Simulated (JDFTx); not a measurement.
System: Co(100) (Fm-3m bulk; lattice of mp-102, not re-optimised at this level), c(2×2) cell of 8 atoms in 4 planes, area 12.34 Å² a face, 5.2 Å between the outermost planes in a cell 24.3 Å high; k mesh 8×8×1, Fermi width 0.004 Ha, spin-polarised from a ferromagnetic start. This isn't the element's usual form at ambient conditions.

Adsorbate: Cl on both faces at 0.50 monolayer, started bridge and relaxed in vacuum, keeping the symmetry of the start.

Method: PBE, GBRV ultrasoft potentials, plane waves to 20/100 Ha, in a modified build of JDFTx. The adsorption energy per Cl is [E(slab + 2 Cl) − E(slab)]/2 − (E(HCl) − ½ E(H2)), with the gas molecules relaxed at the same level and slab energies taken as (E + F)/2, the usual estimate of zero smearing. In reaction energies these potentials put H₂ about 0.03 eV too high against large-basis PBE. Energies are static: no zero-point or thermal terms. Both faces are alike, and the cell allows no reconstruction beyond its size.

Q: Predict the adsorption energy and the geometry, and the change of the work function.

A: -1.14 eV. Cl sits 1.89 Å above the highest substrate atom, bound to 2 Co at 2.26 Å. The work function goes from 4.62 to 5.51 eV. In CANDLE, water, 1 M KCl, at zero charge, the adsorption energy is -1.12 eV and the potential of zero charge moves from -0.16 to 0.93 V vs SHE (4.44 V convention).
